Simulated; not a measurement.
# Th, a known structure type with other elements, at an estimated volume

```
CELL_PARAMETERS angstrom
1.85854 3.21908 0.00000
-1.85854 3.21908 0.00000
0.00000 0.00000 5.84691
ATOMIC_POSITIONS crystal
Th 0.33333 0.33333 0.25000
Th 0.66667 0.66667 0.75000
```

Method: PBE, no spin polarisation; PAW, plane waves to 420 eV, 10×10×6 Γ-centred mesh, gaussian occupations (width 0.1989 eV), atoms fixed.

Is there a gap?

It is a metal, with about 2.5 states/eV a cell as the mean within 0.25 eV of the Fermi level, mostly Th d (62 %) and Th f (29 %).

Are the atoms at rest?

The forces vanish by the symmetry of the sites.

What does the stress say?

The pressure is -3.0 GPa (compression positive), so with the atoms held at these fractions the cell would first shrink. The principal stresses -4.6, -4.6, 0.2 GPa differ, so its shape would change too.

Describe some of the short contacts.

Th–Th at 3.63 Å: least valence density 0.14 e/Å³ and ELF 0.17 there. These are pseudo-fields; inside the PAW spheres they differ from the all-electron ones.

Origin: a known structure type with other elements, at an estimated volume, so it need not be a known compound. 

The run behind this (2 atoms in its input) needed 11 s (wall time) on one thread (processor not recorded). The program was a development build.
